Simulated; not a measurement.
CsSnBr$_{3}$ (cubic perovskite)

```
CELL_PARAMETERS angstrom
      5.82884     0.00000     0.00000
      0.00000     5.82884     0.00000
      0.00000     0.00000     5.82884
ATOMIC_POSITIONS crystal
  Cs 0.00000 0.00000 0.00000
  Sn 0.50000 0.50000 0.50000
  Br 0.00000 0.50000 0.50000
  Br 0.50000 0.50000 0.00000
  Br 0.50000 0.00000 0.50000
```

Two-dimensional scan of atom 5 (Br, nearest neighbour Sn at 2.914 Å; its periodic images, 5.8 Å or more away, move with it): u runs along (1.000, 0.000, 0.000), v along (0.000, 0.000, 1.000) (Cartesian). Cell and other atoms are fixed.

All values below come from r2SCAN (plane waves to 500 eV, PAW, scalar-relativistic). k mesh 5×5×5 (Γ-centred), Fermi-Dirac smearing 0.05 eV. Energies are smeared free energies. On this mesh the relaxed cell isn't quite at rest: it carries a pressure of -0.1 GPa (compression positive) at the zero of the scan. CsSnBr3 was placed on the cubic-perovskite prototype, the structure it takes at about room temperature and above; the energies here are static. CsSnBr3 was relaxed with its symmetry unable to fall.

Changes of ΔE (eV/cell) from the point u = 0.000 Å, v = 0.000 Å when one coordinate moves alone (two changes are said to add if the coupling is within 5 % of the smaller one, nearly so within 20 %):

```tsv
point	change
u = 0.000 Å, v = -0.730 Å	0.1560
u = 0.000 Å, v = -0.487 Å	0.0620
u = 0.000 Å, v = -0.243 Å	0.0145
u = -0.730 Å, v = 0.000 Å	0.1560
u = -0.487 Å, v = 0.000 Å	0.0620
u = -0.243 Å, v = 0.000 Å	0.0145
u = 0.243 Å, v = 0.000 Å	0.0145
u = 0.487 Å, v = 0.000 Å	0.0620
u = 0.730 Å, v = 0.000 Å	0.1560
u = 0.000 Å, v = 0.243 Å	0.0145
u = 0.000 Å, v = 0.487 Å	0.0620
u = 0.000 Å, v = 0.730 Å	0.1560
```

What is the change at u = 0.730 Å, v = -0.730 Å, where both move, and how far is it from the sum?

The sum of the single changes is 0.1560 + (0.1560) = 0.3120; the calculation gives 0.5142, so the coupling contributes 0.2022 (over 20 % of the smaller single change, not additive).

What is the change at u = 0.243 Å, v = 0.243 Å, where both move, and how far is it from the sum?

The sum of the single changes is 0.0145 + (0.0145) = 0.0290; the calculation gives 0.0306, so the coupling contributes 0.0016 (under 20 % of the smaller single change, nearly additive).

What is the change at u = 0.243 Å, v = 0.730 Å, where both move, and how far is it from the sum?

The sum of the single changes is 0.0145 + (0.1560) = 0.1705; the calculation gives 0.1891, so the coupling contributes 0.0186 (over 20 % of the smaller single change, not additive).

(A displaced cell: forces are minus the slopes of the energy, force constants its curvatures, and phonons follow from these.)
